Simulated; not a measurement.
# Ra2NCl (space group R-3m, from a cell of Ba2NCl)

The computed numbers are results of PBEsol, scalar-relativistic (no spin polarisation) in a plane-wave PAW code at 600 eV, Γ-centred 10×10×10 mesh, 0.05 eV Gaussian smearing; PAW files: the program's generated set soft_2.

```
Ra Cl N
1.0
     2.08201    1.20205    7.83111
    -2.08201    1.20205    7.83111
     0.00000   -2.40410    7.83111
Ra Cl N
2 1 1
Cartesian
  0.0000 0.0000 5.4395
  0.0000 0.0000 18.0538
  0.0000 0.0000 0.0000
  0.0000 0.0000 11.7467
```

This is a trial structure made by placing the elements on a prototype's sites, so it needn't be the stable form.

The cell is relaxed to zero pressure at this level.

Path: Γ–T–H2 | H0–L–Γ–S0 | S2–F–Γ, with Γ = (0.000, 0.000, 0.000), T = (0.500, 0.500, 0.500), H2 = (0.818, 0.182, 0.500), H0 = (0.500, -0.182, 0.182), L = (0.500, 0.000, 0.000), S0 = (0.341, -0.341, 0.000), S2 = (0.659, 0.000, 0.341), F = (0.500, 0.000, 0.500) in reciprocal vectors of the calculation's cell.

**Question.** Is it a metal or an insulator, and if it has a gap, where are the band edges on this path?

**Answer.** An insulator with a gap of 0.76 eV on the path, the valence band topping at F and the conduction band bottoming at Γ; the smallest direct gap is 0.85 eV.

Bands as a text map, energy in eV from the Fermi level (dashes), each leg drawn with the same width:
```
  2.86 |******   **     **        ***  *  * * *****     *  *  *
  2.57 |      *****     ****      *  ** ** *  ***        ** ** 
  2.29 |*         *   ****  **   * * *****  *****          * **
  2.00 | ******* * ***    *   ***   *     *      *          *  
  1.71 |      ****  *      *              ***              *   
  1.43 |     *    **        *      **             *         *  
  1.14 |    *                ******      *         *      *    
  0.86 |   *                         *              *    *     
  0.57 |  *                           * *            ****    * 
  0.29 |**                             *                      *
  0.00 |-------------------------------------------------------
 -0.29 |                                            ****       
 -0.57 |            ***************         ********    **     
 -0.86 |          ** ***************      *****************    
 -1.14 |**************    **        ****** **     ****     ****
 -1.43 |          **        **      **   **           ****  *  
 -1.71 |         *            ********   *                ***  
 -2.00 |*****   *                     ***                    **
 -2.29 |     ***                                               
 -2.57 |                                                       
 -2.86 |                                                       
 -3.14 |                                                       
 -3.43 |                                                       
 -3.71 |                                                       
 -4.00 |                                                       
 -4.29 |**********                  ******                 ****
 -4.57 |         ****       **********   ****      ******** *  
 -4.86 |          *******************     ** ****************  
        Γ      T      HH       L       Γ       SS      F      Γ
```

Formal charges Ra²⁺, Cl⁻, N³⁻ balance and leave closed shells on every ion, so a band insulator is expected, and the gap is 0.76 eV.

It took of the order of 5 core-minutes on a shared host.

Kohn–Sham gaps of semilocal functionals lie under measured ones, often by a third or more. No spin–orbit coupling, a notable omission for heavy elements.
